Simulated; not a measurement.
Bulk crystal (AlAg) after relaxation:

```
CELL_PARAMETERS angstrom
1.48244 0.85589 8.96435
-1.48244 0.85589 8.96435
0.00000 -1.71177 8.96435
ATOMIC_POSITIONS crystal
Al 0.37483 0.37483 0.37483
Al 0.62517 0.62517 0.62517
Ag 0.87804 0.87804 0.87804
Ag 0.12196 0.12196 0.12196
```

Miller indices refer to the conventional cell of R-3m (No. 166), a = 2.965 Å, b = 2.965 Å, c = 26.893 Å, α = 90.00°, β = 90.00°, γ = 120.00°.

Consider the (001) slab of 8 planes, 15.7 Å thick with 15 Å of vacuum as cut; outer planes Al (top) and Al (bottom), all atoms relaxed.

Theory: DFT PBE, scalar-relativistic, plane waves, PAW. Settings: cutoff 420 eV, Γ-centred mesh 12×12×1 on the computed 8-atom cell, Gaussian smearing of 0.10 eV; no spin polarisation. The cell repeats along c with a dipole correction in the vacuum.

**Question.** Estimate the surface energy (mean of both faces).

**Answer.** 1.01 J/m².

**Question.** Give the work function.

**Answer.** 4.26 eV.

**Question.** The top two planes lie 2.164 Å apart in the bulk. How does relaxation change this?

**Answer.** The spacing becomes 2.260 Å (+4.5 %).

Wall time of the runs, where recorded: PBE single point (2 runs, 4 to 8 atoms), 4.3 to 9 s each; PBE relaxation (8 atoms), 28 s; PBE cell relaxation (4 atoms), 69 s. They ran on one thread of AMD EPYC 9R45 (Zen 5). The times give a sense of scale, and aren't a controlled comparison. The hosts were shared with other jobs. The program was a development build.
